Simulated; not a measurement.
Property card for two-dimensional Cu

Cu:
```yaml
crystal:
  lattice:
    - [3.87358, 0.00000, 0.00000]
    - [-1.93679, 3.35462, 0.00000]
    - [0.00000, 0.00000, 26.00000]
  atoms:
    - { symbol: Cu, position: [0.33333, 0.66667, 0.50000] }
    - { symbol: Cu, position: [0.66667, 0.33333, 0.50000] }
```
Free-standing layer in the xy plane with vacuum along z and no interaction between images.

Method: r²SCAN+D4 (plane waves, PAW). Lattice and atoms are relaxed at this level; other levels are named.

### Structure

| Quantity | Value |
|---|---|
| In-plane lattice | a = 3.874 Å |
| Distance between the outermost nuclei | 0.00 Å |

### Electronic structure

| Property | Result |
|---|---|
| Electronic character | metallic |
| Work function | 4.93 eV |

### Phonons

| Item | Value |
|---|---|
| Highest zone-centre frequency | 299 cm^-1 |
| Dynamical stability at Γ | unstable, down to 84i cm⁻¹ |

Space group P6/mmm (flat honeycomb-type). The layer was typed in or built on a layer type; whether it exists free-standing was not checked. It is flat by the symmetry kept. The cell was relaxed with r²SCAN+D4 under the symmetry of its start. No spin polarisation was allowed. The pairwise dispersion correction was not fitted to metals. As this level gives no gap, phonon frequencies hold no LO–TO term and depend on the k-mesh and smearing (Fermi–Dirac, 0.1 eV here).

Potentials: the later of the program's two PAW sets.
